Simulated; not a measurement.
AlGa5N6 and its competing phases

These are results of DFT PBE, scalar-relativistic, plane waves, PAW, not measurements. Settings: cutoff 420 eV, Γ-centred meshes spaced at most about 0.3 Å⁻¹ (2π included), Gaussian smearing. No spin polarisation.

Formation energies are uncorrected and refer to the elements' standard structures at the same level (N₂ as a molecule).

Temperature and zero-point effects are left out.

The competitors are the elements and 8 reference phases of this chemical system (from databases or known types: Al2GaN3, Al3Ga, Al3GaN4, AlGa3, AlGa3N4, AlGaN2, AlN, GaN), relaxed at the same level; other known phases may be missing.

The candidate was reached from: Al and Ga ordered on rock salt sites.

```cif
data_structure
_symmetry_space_group_name_H-M 'P 1'
_symmetry_Int_Tables_number 1
_cell_length_a 2.9949
_cell_length_b 2.9949
_cell_length_c 14.6813
_cell_angle_alpha 90.000
_cell_angle_beta 90.000
_cell_angle_gamma 120.000
_cell_volume 114.04
loop_
_atom_site_label
_atom_site_type_symbol
_atom_site_fract_x
_atom_site_fract_y
_atom_site_fract_z
_atom_site_occupancy
Al1 Al 0.00000 0.00000 0.50000 1
Ga1 Ga 0.66667 0.33333 0.66349 1
Ga2 Ga 0.33333 0.66667 0.83178 1
Ga3 Ga 0.00000 0.00000 0.00000 1
Ga4 Ga 0.66667 0.33333 0.16822 1
Ga5 Ga 0.33333 0.66667 0.33651 1
N1 N 0.00000 0.00000 0.74754 1
N2 N 0.66667 0.33333 0.91587 1
N3 N 0.33333 0.66667 0.08413 1
N4 N 0.00000 0.00000 0.25246 1
N5 N 0.66667 0.33333 0.42200 1
N6 N 0.33333 0.66667 0.57800 1
```

Q: Where does it stand against these competitors?

A: Not stable. Its formation energy is -0.158 eV/atom. The lowest competing mixture at this composition is this:

| phase | space group | source | share of atoms | ΔE_f (eV/atom) |
| --- | --- | --- | --- | --- |
| AlN | P6_3mc (No. 186) | COD | 0.1667 | -1.368 |
| GaN | P6_3mc (No. 186) | Materials Project | 0.8333 | -0.443 |

The mixture lies at -0.597 eV/atom, and the candidate lies 0.44 eV/atom above it. The candidate matches no cell in the subsets of the Crystallography Open Database and the Materials Project at hand. A phase this far over the hull is unlikely to be made.
